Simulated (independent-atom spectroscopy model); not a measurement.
Simulated: angle-resolved photoelectron peak ratio of a uniform film on a substrate, with effective attenuation lengths from TPP-2M inelastic mean free paths (nominal band gaps) corrected for elastic scattering by the single-scattering albedo, Dirac-Hartree-Slater cross sections, magic-angle geometry in the dipole approximation. Angles are from the surface normal. Film C (2.07 g/cm³) on SrTiO₃ (5.12 g/cm³), photon energy 9251.7 eV, peaks C 1s (film) and Ti 1s (substrate).

Attenuation lengths: 16.0 nm for the film peak in the film, 8.50 nm for the substrate peak in the film and 5.83 nm in the substrate.

Question: The model is R = R∞·[1 − exp(−d/(L_f cos θ))]/exp(−d/(L_s cos θ)), with L_f and L_s the lengths of the film and substrate peaks in the film, and R∞ = 0.08793 the ratio of the two bulk signals. How thick is the film?

| emission angle (°) | film/substrate ratio |
| --- | --- |
| 0 | 0.00730 |
| 10 | 0.00742 |
| 20 | 0.00782 |
| 30 | 0.00856 |
| 40 | 0.00983 |
| 45 | 0.0108 |
| 50 | 0.0120 |
| 55 | 0.0137 |

Answer: d = 1.2 nm. At normal emission 1 − exp(−d/L_f) = 0.0720 and exp(−d/L_s) = 0.868, which gives R ≈ 0.00730.
